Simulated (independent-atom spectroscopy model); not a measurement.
Model calculation of the specular X-ray reflectivity by Parratt recursion with Névot-Croce roughness and Henke factors; no beam divergence or background; θ is the grazing angle of incidence, not 2θ. Photon energy 8047.8 eV (λ = 1.5406 Å).

Q: A film of Ni lies on SiO₂ (density 2.2 g/cm³, roughness 0.63 nm). What thickness, density and surface roughness give this curve?

(θ (°), log₁₀ R): (0.070, 0.00), (0.090, 0.00), (0.110, -0.01), (0.130, -0.01), (0.150, -0.01), (0.170, -0.01), (0.190, -0.01), (0.210, -0.01), (0.230, -0.01), (0.250, -0.02), (0.270, -0.02), (0.290, -0.02), (0.310, -0.03), (0.330, -0.04), (0.350, -0.05), (0.370, -0.13), (0.390, -0.63), (0.410, -0.62), (0.430, -1.35), (0.450, -0.80), (0.470, -1.19), (0.490, -1.87), (0.510, -1.19), (0.530, -1.28), (0.550, -2.03), (0.570, -1.94), (0.590, -1.51), (0.610, -1.62), (0.630, -2.30), (0.650, -2.37), (0.670, -1.84), (0.690, -1.84), (0.710, -2.28), (0.730, -2.97), (0.750, -2.27), (0.770, -2.07), (0.790, -2.26), (0.810, -2.92), (0.830, -2.90), (0.850, -2.39), (0.870, -2.34), (0.890, -2.65), (0.910, -3.37), (0.930, -2.94), (0.950, -2.58), (0.970, -2.60), (0.990, -2.99), (1.010, -3.60), (1.030, -3.06), (1.050, -2.78), (1.070, -2.85), (1.090, -3.27), (1.110, -3.74), (1.130, -3.21), (1.150, -2.98), (1.170, -3.07), (1.190, -3.50), (1.210, -3.88), (1.230, -3.39), (1.250, -3.18)

A: The curve was made with thickness 42.3 nm, density 7.66 g/cm³ and roughness 0.39 nm. In a fit the fringe spacing fixes the thickness, the fringe contrast, and the critical angle where the film's is the higher one, the density, and the decay at high angle the roughness. Three successive clear minima on this grid, from 1.01° to 1.21°, give λ/(2Δsin θ) ≈ 44 nm without a refraction correction.
